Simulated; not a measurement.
# PbSe with Sr replacing Pb: gradients before and after relaxing the atoms

Start: a supercell of PbSe (rock salt type, Fm-3m) built from an entry of the Crystallography Open Database (COD), with all atoms left at the host's positions.

Space group Fm-3m (No. 225); a = 18.3639 Å.

```
site  Wyckoff  site symmetry       x       y       z
  Sr       4a           m-3m  0.0000  0.0000  0.0000
 Pb2      48h           m.m2  0.1667  0.1667  0.0000
 Pb5      32f            .3m  0.3333  0.1667  0.1667
Pb15      24e           4m.m  0.5000  0.5000  0.3333
Se28      32f            .3m  0.1667  0.1667  0.1667
Se30      24e           4m.m  0.5000  0.5000  0.1667
Se32      48i           m.m2  0.5000  0.3333  0.3333
Se41       4b           m-3m  0.5000  0.5000  0.5000
```

One atom of each set is listed; the run and its k-mesh use a cell of 54 atoms with edges of 12.99, 12.99, 12.99 Å.

The numbers come from a DFT calculation (PBE, plane waves and PAW, scalar-relativistic, 420 eV cutoff, Γ-centred 2×2×2 k-points, Fermi–Dirac smearing 0.01 eV).

The largest force at the start is 0.030 eV/Å. Relaxing the ions at fixed cell moves them by 0.007 Å at most (atom 30, Se) and 0.004 Å rms.

| site | moved (Å) | first shell before | first shell after | V_zz before (10²¹ V/m²) | η before |
| --- | --- | --- | --- | --- | --- |
| Sr | 0.000 | 6 Se at 3.06 Å | 6 Se at 3.07 Å | 0.00 | – |
| Pb2 | 0.002 | 6 Se at 3.06 Å | 6 Se at 3.06 Å | 0.41 | 0.16 |
| Pb5 | 0.001 | 6 Se at 3.06 Å | 6 Se at 3.06 Å | -0.038 | 0.00 |
| Pb15 | 0.006 | 6 Se at 3.06 Å | 6 Se at 3.05–3.06 Å | 2.38 | 0.00 |
| Se28 | 0.001 | 6 Pb at 3.06 Å | 6 Pb at 3.06 Å | 0.075 | 0.00 |
| Se30 | 0.007 | 5 Pb at 3.06 Å, 1 Sr at 3.06 Å | 5 Pb at 3.06 Å, 1 Sr at 3.07 Å | -8.43 | 0.00 |
| Se32 | 0.003 | 6 Pb at 3.06 Å | 6 Pb at 3.06 Å | 0.18 | 0.63 |

Problem. How do the gradients change?

Solution. 

```tsv
site	V_zz after	η after	change of V_zz
Sr	0.00	–	0.00
Pb2	0.37	0.25	-0.04
Pb5	-0.013	0.00	+0.03
Pb15	2.14	0.00	-0.24
Se28	0.036	0.00	-0.04
Se30	-8.30	0.00	+0.13
Se32	0.16	0.78	-0.02
```

The largest change of V_zz is on Pb15, from 2.38 to 2.14. In per cent, |V_zz| changes by -10 on Pb, -2 on Se (all sites that start above 0.5). On Pb2, Se32 V_xx and V_yy change places (or their axes turn by over 50°), so the two values of η hide a larger change. Other sites without a gradient aren't listed.

The defect repeats with the cell of 54 atoms, so it feels its images: sites between two images don't show the values beside a lone defect, and zeros or small values of η there can come from the images' arrangement. Spin–orbit coupling is left out, which by the program's warning shifts gradients at and beside heavy atoms such as Pb by some per cent, and by up to a factor of two. With a gap of 0.4 eV on this mesh, small gradients can still move by 0.1 × 10²¹ V/m² or more as the k-mesh gets denser.
Before: The neighbours have not yet relaxed around the defect (largest force 0.030 eV/Å), so a real crystal will differ.
After: The relaxation keeps the site symmetry m-3m of the start, so the impurity can't leave its site; a start off the site could end lower.

Timing: of two timed runs behind this (inputs of 54 atoms), the shorter took 1.9 min of wall time and the longer 3.6 min, on 4 threads of Arm Neoverse V1. Launch command: `dft run input.yaml --threads 4 --pin off --max-ram 10240MiB --backend cpu --events-out ev --progress --plain --runs-dir out`. The machines were shared, so the times are rough. The program was a development build.
